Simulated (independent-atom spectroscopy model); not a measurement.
## Ce₃Cd: ion backscattering

Material: Ce₃Cd, density 8.022 g/cm³ (from a DFT-relaxed cell). Simulated ion backscattering from a thin film (Rutherford cross sections with L'Ecuyer screening, mean atomic weights, no energy loss or resonances); ideal resolution, and atoms about as light as the ion give no peak.

Input settings:

```yaml
task: "rbs"
elements: ["Ce", "Cd"]
counts: [3, 1]
density: 8.022   # g/cm^3
ion: "Li"
ion_energy: 2.0   # MeV
scattering_angle: 170   # deg
```

Conditions: 2 MeV ⁷Li ions, scattering angle 170°.

```tsv
energy (keV)	assignment	relative intensity	kinematic factor	cross section (b/sr)
1561	Cd	22.9	0.7803	6.68
1639	Ce	100.0	0.8196	9.74
```
